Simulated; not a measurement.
Data:

BN:
```yaml
crystal:
  lattice:
    - [2.48824, 0.00000, 0.00000]
    - [-1.24412, 2.15488, 0.00000]
    - [0.00000, 0.00000, 13.64321]
  atoms:
    - { symbol: B, position: [0.33333, 0.66667, 0.11876] }
    - { symbol: B, position: [0.66667, 0.33333, 0.61876] }
    - { symbol: B, position: [0.66667, 0.33333, 0.88124] }
    - { symbol: B, position: [0.33333, 0.66667, 0.38124] }
    - { symbol: N, position: [0.33333, 0.66667, 0.61885] }
    - { symbol: N, position: [0.66667, 0.33333, 0.11885] }
    - { symbol: N, position: [0.66667, 0.33333, 0.38115] }
    - { symbol: N, position: [0.33333, 0.66667, 0.88115] }
```

This is the LDA-relaxed structure.

All from DFT-LDA with PAW potentials, unless another level is named. Predict the Born charges (a third of the trace).

B +2.03, N -2.03 e.

Give the electronic dielectric constant ε∞ (DFPT).

4.74 (xx = yy), 2.56 (zz).

Space group P6_3/mmc. A made-up cell: these elements were put on the sites of a structure type. Its sites differ from those of the usual phase in this space group: another stacking or structure type. The LDA relaxation kept the symmetry of its start; phonons on a q-mesh show weakly imaginary modes. The volume moved by 53 % from the start of the relaxation. A crystal of weakly bound layers computed without a dispersion correction: the cell and the soft elastic constants depend strongly on that.

Potentials: the later of the program's two PAW sets.
